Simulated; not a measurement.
# ScCo: zone-centre modes under pressure

ScCo, Pm-3m, a = 3.074 Å. The structure is a COD entry; whether it is the stable form wasn't checked. The program: PBEsol, PAW, 420 eV, Γ-centred 14×14×14 mesh on 2 atoms, Fermi-Dirac smearing 0.15 eV; no spin polarisation. Cell and atoms are relaxed at each pressure with the symmetry kept; optical modes at Γ by linear response, in cm⁻¹, the highest.

```tsv
P (GPa)	V (Å³/atom)	ω1
0	14.519	220.9
2	14.307	226.4
6	13.922	?
```

Task: Get the mode's Grüneisen parameter γ = −d ln ω/d ln V from the other rows and predict the missing frequency.

Result: ln(V/V0) = 0.0000, -0.0147, -0.0420; a line through ln(ω/ω0) of the 2 known rows gives ω1: γ = 1.673, predicted 237.0, computed 236.4. The miss is 0.2 %, or 4 % of the shift under pressure, so a constant γ serves at that level. In a metal these frequencies hang on the mesh and smearing.

Spin polarisation was left out, and a magnetic state may lie lower.

Time and hardware: 3 timed runs behind this (PBEsol phonon) needed 45 to 52 s of wall time each, on one thread of Arm Neoverse V1. The hosts were shared with other jobs. The program was a development build.
